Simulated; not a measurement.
Input and command of a plane-wave DFT calculation:

```yaml
crystal:
  lattice:
    - [0.0, 2.1297448075, 2.1297448075]
    - [2.1297448075, 0.0, 2.1297448075]
    - [2.1297448075, 2.1297448075, 0.0]
  atoms:
    - { symbol: Ni, position: [0.0, 0.0, 0.0], spin: 2.0 }
    - { symbol: C, position: [0.75, 0.75, 0.75] }
basis:
  ecutwfc: 420
kpoints:
  mp_grid: { grid: [8, 8, 8] }
hamiltonian:
  xc: pbe
scf:
  occupations: { method: gaussian, width: 0.1 }
  lower_state_search: "off"
output:
  forces: true
  stress: true
  eigenvalues: true
  populations: true
magnetization:
  spin_polarized: true
```

```bash
dft run input.yaml --threads 1 --pin off --max-ram 2560MiB --backend cpu --events-out ev --progress --plain --runs-dir out
```

Processor: Intel(R) Xeon(R) 6975P-C (Granite Rapids), 1 thread, on a host shared with other jobs.

Problem. Estimate time, memory and problem size.

Solution. About 3.6 s on 1 thread of Intel(R) Xeon(R) 6975P-C (Granite Rapids), on a shared host, peak memory 0.34 GiB. It solves 16 bands at 29 k points (the mesh reduced by the symmetry that the task leaves, which can be less than the crystal's) with about 339 plane waves, in 14 SCF iterations.
